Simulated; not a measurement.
Input:

Input:
```yaml
crystal:
  lattice:
    - [4.0366276238, 0.0, 0.0]
    - [0.0, 4.0366276238, 0.0]
    - [0.0, 0.0, 4.0366276238]
  atoms:
    - { symbol: In, position: [0.0, 0.0, 0.0] }
    - { symbol: Ru, position: [0.0, 0.5, 0.5] }
    - { symbol: Ru, position: [0.5, 0.0, 0.5] }
    - { symbol: Ru, position: [0.5, 0.5, 0.0] }
    - { symbol: N, position: [0.5, 0.5, 0.5] }
kpoints:
  mp_grid: { grid: [8, 8, 8] }
  band_path:
    path:
      - [[0.0, 0.0, 0.0], [0.0, 0.5, 0.0], [0.5, 0.5, 0.0], [0.0, 0.0, 0.0], [0.5, 0.5, 0.5], [0.0, 0.5, 0.0]]  # Γ-X-M-Γ-R-X
      - [[0.5, 0.5, 0.5], [0.5, 0.5, 0.0]]  # R-M
    npoints: 12
basis: { xc_grid: 2 }
hamiltonian:
  xc: pbesol
  pseudopotentials: { paw: { folder: ./paw }, kind: paw_fr }
magnetization: { noncollinear: true, spin_orbit: true }
scf:
  n_extra_bands: 12
  convergence: { dr2_threshold: 0.0000000001 }
  occupations: { method: gaussian, width: 0.05 }
output: { eigenvalues: true }
```

Output (shortened):

```
Pseudopotential: In, paw, valence charge 13
Pseudopotential: Ru, paw, valence charge 16
Pseudopotential: N, paw, valence charge 5
Functional definition: PBEsol
non-collinear run that drives no moment, with spin-orbit …
Crystal: 5 atoms, lattice volume = 65.774 Å³
Basis set: ecut = 420 eV, 1309 PW (Γ), exchange–correlation on 54×54×54 points (8 copies of the dense FFT grid, shifted against one another)
Bands: 78, of which v1, the nominal top of the filled ones, is band 66 counted from 1 (65 counted from 0)
Symmetry: 48 space group operations + 48 with time reversal
k-points: 35 of 512
Projection manifold: j_resolved (fully-relativistic pseudo-atomic orbitals)
SCF iter   1: F=—  HF=-23362.856879 eV  |F-HF|=—  |Δ(HF+E_count)|=         —  Δρ=1.16e-1  dr2=1.13e1  dr2_m=0.00e0 (ungated)  ethr=3.10e-3  |M|=0.00e0 ∫|m|=0.00e0 μB  |m|>n=0.0e0 m-floor=0.0e0 τ_xc=0.0e0  β_m=0.30  ⟨swp⟩=6.3  Hψ=5922  notcnv=0
preconditioner: auto → Kerker (q_TF=auto, 2.730 Å⁻¹)
spin=Noncollinear: Kerker preconditioning applied to the charge; magnetization (m_x, m_y, m_z) channels mix plain (no charge-response kernel on spin).
SCF iter   2: F=—  HF=-23361.005746 eV  |F-HF|=—  |Δ(HF+E_count)|=    1.85e0  Δρ=6.93e-2  dr2=4.32e0  dr2_m=0.00e0 (ungated)  ethr=3.10e-3  |M|=0.00e0 ∫|m|=0.00e0 μB  |m|>n=0.0e0 m-floor=0.0e0 τ_xc=0.0e0  β_m=0.50  ⟨swp⟩=2.1  Hψ=2067  notcnv=0  defer=172
preconditioner: auto → Resta (q_TF=auto, 2.730 Å⁻¹)
spin=Noncollinear: Resta preconditioning applied to the charge; magnetization (m_x, m_y, m_z) channels mix plain (no charge-response kernel on spin).
SCF iter   3: F=—  HF=-23359.888155 eV  |F-HF|=—  |Δ(HF+E_count)|=    1.12e0  Δρ=1.39e-2  dr2=1.40e-1  dr2_m=0.00e0 (ungated)  ethr=3.10e-3  |M|=0.00e0 ∫|m|=0.00e0 μB  |m|>n=0.0e0 m-floor=0.0e0 τ_xc=0.0e0  β_m=0.56  ⟨swp⟩=2.6  Hψ=2155  notcnv=0  defer=166
SCF iter   4: F=—  HF=-23359.865589 eV  |F-HF|=—  |Δ(HF+E_count)|=   2.26e-2  Δρ=6.12e-3  dr2=2.20e-2  dr2_m=0.00e0 (ungated)  ethr=2.12e-4  |M|=0.00e0 ∫|m|=0.00e0 μB  |m|>n=0.0e0 m-floor=0.0e0 τ_xc=0.0e0  β_m=0.70  ⟨swp⟩=2.7  Hψ=2425  notcnv=0  defer=170
SCF iter   5: F=—  HF=-23359.861672 eV  |F-HF|=—  |Δ(HF+E_count)|=   3.92e-3  Δρ=9.92e-4  dr2=7.23e-4  dr2_m=0.00e0 (ungated)  ethr=3.33e-5  |M|=0.00e0 ∫|m|=0.00e0 μB  |m|>n=0.0e0 m-floor=0.0e0 τ_xc=0.0e0  β_m=0.81  ⟨swp⟩=2.0  Hψ=2412  notcnv=0  defer=170
SCF iter   6: F=—  HF=-23359.861489 eV  |F-HF|=—  |Δ(HF+E_count)|=   1.83e-4  Δρ=2.79e-4  dr2=4.01e-5  dr2_m=0.00e0 (ungated)  ethr=1.10e-6  |M|=0.00e0 ∫|m|=0.00e0 μB  |m|>n=0.0e0 m-floor=0.0e0 τ_xc=0.0e0  β_m=0.89  ⟨swp⟩=2.0  Hψ=1706  notcnv=0  defer=170
SCF iter   7: F=—  HF=-23359.861487 eV  |F-HF|=—  |Δ(HF+E_count)|=   2.31e-6  Δρ=5.30e-5  dr2=1.19e-6  dr2_m=0.00e0 (ungated)  ethr=6.07e-8  |M|=0.00e0 ∫|m|=0.00e0 μB  |m|>n=0.0e0 m-floor=0.0e0 τ_xc=0.0e0  β_m=0.94  ⟨swp⟩=2.2  Hψ=1961  notcnv=0  defer=170
SCF iter   8: F=—  HF=-23359.861482 eV  |F-HF|=—  |Δ(HF+E_count)|=   4.75e-6  Δρ=1.39e-5  dr2=8.88e-8  dr2_m=0.00e0 (ungated)  ethr=1.81e-9  |M|=0.00e0 ∫|m|=0.00e0 μB  |m|>n=0.0e0 m-floor=0.0e0 τ_xc=0.0e0  β_m=0.91  ⟨swp⟩=2.0  Hψ=1961  notcnv=0  defer=170
SCF iter  11: F=-23359.861482 eV  HF=-23359.861482 eV  |F-HF|=2.18e-11  |Δ(HF+E_count)|=  3.13e-10  Δρ=2.60e-7  dr2=3.51e-11  dr2_m=0.00e0 (ungated)  ethr=1.00e-12  |M|=0.00e0 ∫|m|=0.00e0 μB  |m|>n=0.0e0 m-floor=0.0e0 τ_xc=0.0e0  ⟨swp⟩=7.4  Hψ=4688  notcnv=0
SCF 1 converged in 11 iterations: F = -23359.861482 eV  dr2 = 3.51e-11
NSCF: frozen V_eff on 74 k-points
SCF converged after 11 iterations
Magnetization: |M| = 0.0000 μB,  M = (+0.0000, +0.0000, +0.0000) μB
Absolute magnetization: 0.0000 μB (∫|m|)
  site 0: m = (+0.0000, +0.0000, +0.0000) μB, |m| = 0.0000 μB  (R = 1.18 Å)
  site 1: m = (+0.0000, +0.0000, +0.0000) μB, |m| = 0.0000 μB  (R = 0.83 Å)
  site 2: m = (+0.0000, +0.0000, +0.0000) μB, |m| = 0.0000 μB  (R = 0.83 Å)
  site 3: m = (+0.0000, +0.0000, +0.0000) μB, |m| = 0.0000 μB  (R = 0.83 Å)
  site 4: m = (+0.0000, +0.0000, +0.0000) μB, |m| = 0.0000 μB  (R = 0.83 Å)
Free energy (F): -23359.861482 eV
Harris-Foulkes:  -23359.861482 eV  (|F-HF|=2.18e-11)
Internal energy: -23359.859050 eV  (E = F + TS)
E sigma→0 (E₀):  -23359.860266 eV
Entropy (-TS):   -0.002432 eV (-0.486 meV/atom)
Fermi energy:    19.903948 eV
--- Per-component energies (eV) ---
  E_band       = -183.158215
  E_kinetic    = 1738.011422
  E_local      = -5208.817800  (includes V_loc(G=0)·N_el)
  E_nonlocal   = 1617.374273
  E_hartree    = 1823.589179
  E_xc         = -708.007836
  E_vxc        = -808.573474  (∫ρ·V_xc dr)
  E_paw        = -14594.028199  (= ΣΔE_a)
  E_vpaw       = -1168.334291  (= ΣTr[D̂ρ^β])
  E_aug_tail   = 0.003047  (compensation charges beyond the density's cutoff)
  E_ewald      = -8029.014328
  E_core_change = 1.031192  (= ΣΔE_core)
  E_smearing   = -0.002432  (= −TS)
  E_closure    = 0.000000  (closes the sum)
  Σ components = -23359.861482   (vs F -23359.861482, Δ=0.00e0)
  [band-id]    e_kinetic+e_local+e_nonlocal+2·e_hartree+e_vxc+e_vpaw+e_augmentation_tail = -183.158465   (vs E_band -183.158215, Δ=-2.51e-4)
--- Band table (eV; the first three rows and the last of 35) ---
  k-point 0: bands = ["-52.8323", "-52.8323", "-52.7416", "-52.7416", "-52.7416", "-52.7416", "-25.3222", "-25.3222", "-25.3222", "-25.3222", "-25.0733", "-25.0733", "-22.2620", "-22.2620", "-21.9449", "-21.9449", "-21.9449", "-21.9449", "-21.5340", …
  k-point 1: bands = ["-52.8293", "-52.8293", "-52.7447", "-52.7447", "-52.7416", "-52.7416", "-25.3219", "-25.3219", "-25.3141", "-25.3141", "-25.0819", "-25.0819", "-22.2508", "-22.2508", "-21.9530", "-21.9530", "-21.9411", "-21.9411", "-21.5408", …
  k-point 2: bands = ["-52.8207", "-52.8207", "-52.7531", "-52.7531", "-52.7415", "-52.7415", "-25.3214", "-25.3214", "-25.2915", "-25.2915", "-25.1059", "-25.1059", "-22.2197", "-22.2197", "-21.9766", "-21.9766", "-21.9316", "-21.9316", "-21.5571", …
  k-point 34: bands = ["-52.7715", "-52.7715", "-52.7715", "-52.7715", "-52.7715", "-52.7715", "-25.3496", "-25.3496", "-25.2088", "-25.2088", "-25.2088", "-25.2088", "-22.1992", "-22.1992", "-21.9459", "-21.9459", "-21.9459", "-21.9459", "-21.7620", …
```

Cost: around 80 core-seconds (rough) on shared cores.

Space group Pm-3m (anti-perovskite). The start of the workflow was typed in or built on a structure type; neither database checked (COD, Materials Project) lists it. Its standing as an ambient phase is unchecked. The PBEsol relaxation kept the symmetry of its start; its stability against distortions is not shown here. The run is not spin-polarised.

Potentials: the earlier of the program's two PAW sets. The files were generated under PBE; for other functionals the program regenerates the frozen cores, and for LDA and PBEsol the local potential too.

The program is a plane-wave DFT code.
